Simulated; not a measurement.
C:
```xyz
8
Lattice="2.3054 4.5741 0.0000 -2.3054 4.5741 0.0000 -1.5535 0.0000 3.2449" Properties=species:S:1:pos:R:3 pbc="T T T"
C     -0.7868     7.3584     1.4553
C     -0.7668     1.7898     1.7896
C      0.0100     7.3584     0.1671
C     -1.5635     1.7898     3.0778
C     -2.4622     3.0309     2.8513
C      0.9086     6.1173     0.3936
C      0.1319     3.0309     2.0161
C     -1.6854     6.1173     1.2288
```

Relaxed with PBEsol. Independent-particle spectrum: no excitons, no local fields, no scissors shift; 0.1 eV broadening; ε₁ of the summed bands alone.

Task: Tabulate the dielectric function from PBEsol (plane waves, PAW).

Result: 

| E (eV) | ε₁ xx | ε₂ xx | ε₁ yy | ε₂ yy | ε₁ zz | ε₂ zz |
|---|---|---|---|---|---|---|
| 0.0 | 8.81 | 0.00 | 9.53 | 0.00 | 9.33 | 0.00 |
| 0.4 | 8.93 | 0.00 | 9.92 | 0.00 | 9.77 | 0.00 |
| 0.8 | 9.51 | 0.01 | 12.44 | 0.11 | 12.96 | 0.21 |
| 1.2 | 9.81 | 1.17 | 8.97 | 7.06 | 6.49 | 8.18 |
| 1.6 | 9.80 | 1.84 | 6.90 | 5.62 | 4.46 | 4.23 |
| 2.0 | 9.96 | 1.98 | 6.24 | 4.25 | 4.56 | 2.57 |
| 2.4 | 10.52 | 2.91 | 6.66 | 4.55 | 4.69 | 1.88 |
| 2.8 | 12.38 | 5.96 | 5.92 | 6.04 | 5.41 | 0.99 |
| 3.2 | 10.42 | 6.77 | 4.72 | 5.55 | 6.56 | 1.28 |
| 3.6 | 6.12 | 7.18 | 3.54 | 4.91 | 6.54 | 1.30 |
| 4.0 | 6.66 | 8.96 | 3.45 | 5.14 | 7.33 | 2.29 |
| 4.4 | 3.34 | 7.66 | 3.17 | 4.65 | 7.20 | 2.33 |
| 4.8 | 2.43 | 6.07 | 0.93 | 4.42 | 7.63 | 3.37 |
| 5.2 | 2.87 | 4.61 | 1.54 | 2.14 | 7.57 | 4.35 |
| 5.6 | 3.10 | 4.62 | 2.92 | 1.98 | 6.01 | 5.15 |
| 6.0 | 3.36 | 4.26 | 2.66 | 2.69 | 6.04 | 4.82 |
| 6.4 | 3.11 | 4.71 | 2.77 | 2.20 | 5.34 | 4.81 |
| 6.8 | 3.00 | 3.87 | 3.12 | 2.10 | 5.57 | 5.32 |
| 7.2 | 3.82 | 3.82 | 3.45 | 2.28 | 4.90 | 5.40 |
| 7.6 | 3.16 | 5.28 | 3.91 | 2.54 | 6.14 | 5.78 |
| 8.0 | 2.84 | 3.85 | 4.82 | 3.53 | 3.63 | 9.01 |
| 8.4 | 3.75 | 3.88 | 2.91 | 5.23 | 1.68 | 6.58 |
| 8.8 | 4.33 | 4.46 | 1.46 | 4.00 | 2.29 | 4.62 |
| 9.2 | 4.75 | 5.16 | 1.87 | 2.94 | 4.81 | 6.72 |
| 9.6 | 4.91 | 6.36 | 2.52 | 2.56 | 2.71 | 7.37 |
| 10.0 | 2.57 | 11.43 | 3.23 | 2.80 | 1.59 | 7.41 |
| 10.4 | -0.33 | 7.73 | 3.53 | 3.40 | 0.66 | 7.23 |
| 10.8 | -0.75 | 6.69 | 3.56 | 4.62 | 0.96 | 6.44 |
| 11.2 | -1.05 | 6.01 | 3.04 | 5.61 | 0.27 | 6.21 |
| 11.6 | -0.88 | 5.58 | 1.62 | 5.95 | -0.20 | 7.14 |
| 12.0 | -2.06 | 5.40 | 0.26 | 5.06 | -1.94 | 5.66 |

Task: From ε at 1.3 eV (xx: 9.82 + 1.28i), find n, k, the normal reflectivity and the absorption coefficient.

Result: n = 3.14, k = 0.204, R = 27 %, α = 2kE/ħc = 27000 cm⁻¹.

With all bands, ε∞ without local fields is 8.93 (xx), 9.73 (yy), 9.47 (zz). DFPT, with local fields, gives 8.02 (xx), 5.99 (yy), 8.50 (zz).

Space group C2/c. The start of the workflow was typed in or built on a structure type; neither database checked (COD, Materials Project) lists it. It is not the phase usual at ambient conditions (space group No. 194, 227). Symmetry was held in the PBEsol relaxation. At this level the phase is mechanically unstable. The volume moved by 100 % from the start of the relaxation.

Potentials: the earlier of the program's two PAW sets. The files were generated under PBE; for other functionals the program regenerates the frozen cores, and for LDA and PBEsol the local potential too.
